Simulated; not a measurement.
MgSe:
```
CELL_PARAMETERS angstrom
      0.00000     2.73275     2.73275
      2.73275     0.00000     2.73275
      2.73275     2.73275     0.00000
ATOMIC_POSITIONS crystal
  Se 0.00000 0.00000 0.00000
  Mg 0.50000 0.50000 0.50000
```

Relaxed with HSE06. Special points in fractions of this cell's reciprocal vectors: Γ (0.000, 0.000, 0.000); X (0.500, 0.000, 0.500); U (0.625, 0.250, 0.625); K (0.375, 0.375, 0.750); L (0.500, 0.500, 0.500); W (0.500, 0.250, 0.750).

List the band energies nearest the valence-band maximum at these points for HSE06 (plane waves, PAW).

In eV from the valence-band maximum; about four levels below and three above (degenerate sets whole), none deeper than 8.9 eV; points with the same levels are listed once.

```json
[
 {"k": "Γ", "below": "0.00 0.00 0.00", "above": "3.55 8.43 8.43 8.43"},
 {"k": "X", "below": "-4.62 -1.93 -1.93", "above": "2.66 4.80 13.07"},
 {"k": "U", "below": "-4.08 -3.57 -1.55", "above": "3.94 7.26 10.14"},
 {"k": "L", "below": "-5.35 -0.63 -0.63", "above": "4.72 7.12 7.12"},
 {"k": "W", "below": "-3.58 -3.58 -2.68", "above": "5.51 8.09 8.60 8.60"}
]
```

Space group Fm-3m (rock salt). The HSE06 relaxation kept the symmetry of its start. The hybrid was solved on a coarse mesh, the path and, where they were found, the r²SCAN edge points; its band edges are the extreme levels among these. Scalar-relativistic: spin–orbit coupling is off unless named, which matters more the heavier the elements.

Potentials: the later of the program's two PAW sets.
